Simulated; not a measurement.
## Computed properties of Mn₃Ir

Mn3Ir:
```
CELL_PARAMETERS angstrom
      5.10582     0.00000     0.00000
     -2.55291     4.42177     0.00000
      0.00000     0.00000     3.99665
ATOMIC_POSITIONS crystal
  Mn 0.15690 0.31380 0.75000
  Mn 0.15690 0.84310 0.75000
  Mn 0.68620 0.84310 0.75000
  Mn 0.84310 0.68620 0.25000
  Mn 0.84310 0.15690 0.25000
  Mn 0.31380 0.15690 0.25000
  Ir 0.66667 0.33333 0.75000
  Ir 0.33333 0.66667 0.25000
```

Space group P6_3/mmc (No. 194); conventional cell a = 5.106 Å, b = 5.106 Å, c = 3.997 Å, α = 90.00°, β = 90.00°, γ = 120.00°.

Method: plane-wave PAW PBEsol. Geometry: relaxed at this level of theory. Other levels are named where they apply.

Cell and energy:

```
Property                                                       Value
-----------------------------------------------------  -------------
Volume per atom                                             11.28 Å³
Density                                                  13.14 g/cm³
Formation energy from the elements (no fitted shifts)  -0.15 eV/atom
```

Electronic structure:

```
Item                                                                       Result
------------------------------------  -------------------------------------------
Electronic character                                            metallic (no gap)
Density of states at the Fermi level  1.3 states/eV per atom (mean over ±0.08 eV)
Gap with spin–orbit coupling                                      none (metallic)
```

Magnetism:

```
Quantity                                           Value
--------------  ----------------------------------------
Magnetic order  non-magnetic (starting moments vanished)
```

Mechanics:

```
Property                                                                                     Result
--------------------------------------------  -----------------------------------------------------
Bulk modulus (Birch–Murnaghan fit)                                                          327 GPa
Pressure derivative B′                                                                          4.7
Elastic constants (relaxed ions, GPa)         C11 = 556, C12 = 218, C13 = 195, C33 = 642, C44 = 183
Mechanical stability                                         stable (all eigenvalues of C positive)
Hill bulk and shear moduli                                                          329 and 182 GPa
Young's modulus                                                                             462 GPa
Poisson's ratio                                                                                0.27
Debye temperature from the elastic constants                                                  550 K
```

Phonons:

```
Quantity                                       Result
-----------------------------  ----------------------
Highest zone-centre frequency                300 cm⁻¹
Zone-centre stability          no imaginary mode at Γ
```

The workflow started from a Materials Project entry (that database holds measured and hypothetical structures alike); the Crystallography Open Database copy checked does not list it. Its standing as an ambient phase is unchecked. The cell was relaxed with PBEsol under the symmetry of its start. The workflow began spin-polarised and lost its moments. As this level gives no gap, shear constants depend on the k-mesh and smearing (Fermi–Dirac, 0.1 eV here). As this level gives no gap, phonon frequencies hold no LO–TO term and depend on the k-mesh and smearing (Fermi–Dirac, 0.1 eV here). Axis ratios of metals converge slowly with the k-mesh, so a and c are less sure than the volume. On the denser mesh and wider smearing of the elastic run this cell carries a stress of 0.6 GPa. The references are the lowest solids computed at this level, not always the standard phases. Spin–orbit coupling is left out wherever it is not named.

Potentials: the earlier of the program's two PAW sets. The files were generated under PBE; for other functionals the program regenerates the frozen cores, and for LDA and PBEsol the local potential too.
